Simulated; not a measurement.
A starting guess for Rh:

```yaml
crystal:
  lattice:
    - [0.00000, 1.90000, 1.90000]
    - [1.90000, 0.00000, 1.90000]
    - [1.90000, 1.90000, 0.00000]
  atoms:
    - { symbol: Rh, position: [0.00000, 0.00000, 0.00000] }
```

Problem. What pressure does LDA in a plane-wave PAW code find here?

Solution. -10.7 GPa.

Problem. Cell and atoms are relaxed under the start's symmetry. What changes?

Solution. The volume shrinks by 3.6 % and the energy changes by -17 meV/atom; space group Fm-3m. Structure at the end of this relaxation, on a 15×15×15 k-mesh:
```yaml
crystal:
  lattice:
    - [0.00000, 1.87684, 1.87684]
    - [1.87684, 0.00000, 1.87684]
    - [1.87684, 1.87684, 0.00000]
  atoms:
    - { symbol: Rh, position: [0.00000, 0.00000, 0.00000] }
```

The LDA relaxation kept the symmetry of its start. The run is not spin-polarised.

Potentials: the later of the program's two PAW sets.
